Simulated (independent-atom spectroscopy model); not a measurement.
# Simulated characterisation of LiFeOF

Density 4.034 g/cm³ (from a DFT-relaxed cell); formula mass 97.8 g/mol; mass fractions Li 7.1 %, Fe 57.1 %, O 16.4 %, F 19.4 %.

**Photon attenuation.** Calculated by the mixture rule from the Elam, Ravel and Sieber tables (narrow beam).

```csv
hν (keV),μ/ρ (cm²/g),half-value layer (mm),photo (%),coherent (%),incoherent (%)
5,100.5,0.0171,98.3,1.6,0.1
14.5,36.66,0.0469,98.3,1.4,0.3
30,4.831,0.356,93.3,3.8,2.9
80,0.4089,4.20,57.4,8.7,33.8
100,0.2759,6.23,42.8,8.7,48.5
140.5,0.1789,9.60,23.1,7.1,69.7
143,0.1758,9.78,22.3,7.0,70.7
150,0.1679,10.2,20.2,6.7,73.1
300,0.1065,16.1,3.9,2.8,93.3
792,0.06757,25.4,0.5,0.6,98.9
```

**Photoelectron survey.** Simulated survey. Each area is atoms × Dirac-Hartree-Slater cross section × dipole angular factor (unpolarised light) × TPP-2M mean free path, with flat transmission and tabulated elemental binding energies, so there are no chemical shifts. The TPP-2M gap parameter is set to 0, which shortens the paths if the solid is an insulator. At this photon energy non-dipole terms are ignored and TPP-2M is extrapolated. Listed are full shells bound by more than 14 eV, with kinetic energy above 150 eV and area above 1 % of the strongest (a doublet is listed only if both partners pass the cuts on binding and kinetic energy, and then whole if its stronger partner passes 1 %); Auger lines and the 2s levels of N, O and F are left out, and shallow levels are bands in real solids.

Conditions: photon energy 2984.3 eV, 54.7° between source and analyser.

| binding energy (eV) | assignment | relative intensity |
| --- | --- | --- |
| 52.7 | Fe 3p | 21.7 |
| 91.3 | Fe 3s | 15.6 |
| 532.0 | O 1s | 30.8 |
| 685.4 | F 1s | 46.3 |
| 706.8 | Fe 2p3/2 | 100.0 |
| 719.9 | Fe 2p1/2 | 52.3 |
| 844.6 | Fe 2s | 83.1 |
